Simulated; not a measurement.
With LDA in a plane-wave PAW code, TaS₂ in the hexagonal phase (P6_3/mmc; Ta on 2c, S on 4f) relaxes to a = 3.270 Å, c = 11.982 Å. Ta has 6 nearest neighbours from 2.44 Å (trigonal prismatic); S has 3 nearest neighbours from 2.44 Å (trigonal pyramidal). Against the elements it lies at -111 kJ/mol of atoms, with no fitted shifts.

Electronic character: metallic (no gap).

The bulk modulus is 40.8 GPa. The relaxed-ion elastic constants in GPa are C11 = 208, C12 = 69.3, C13 = 8.7, C33 = 52.3, C44 = 6.8. The highest mode at Γ lies at 11.98 THz.

A made-up cell: these elements were put on the sites of a structure type; the Crystallography Open Database files this formula in space group No. 194, but the cells were not matched. It is not the phase usual at ambient conditions (space group No. 164). The cell was relaxed with LDA under the symmetry of its start; of distortions, only those at the zone centre were tested. The run is not spin-polarised. A crystal of weakly bound layers computed without a dispersion correction: the cell and the soft elastic constants depend strongly on that. As this level gives no gap, shear constants depend on the k-mesh and smearing (Fermi–Dirac, 0.1 eV here). As this level gives no gap, phonon frequencies hold no LO–TO term and depend on the k-mesh and smearing (Fermi–Dirac, 0.1 eV here). The references are the lowest solids computed at this level, not always the standard phases. Spin–orbit coupling is left out wherever it is not named.

Potentials: the later of the program's two PAW sets.
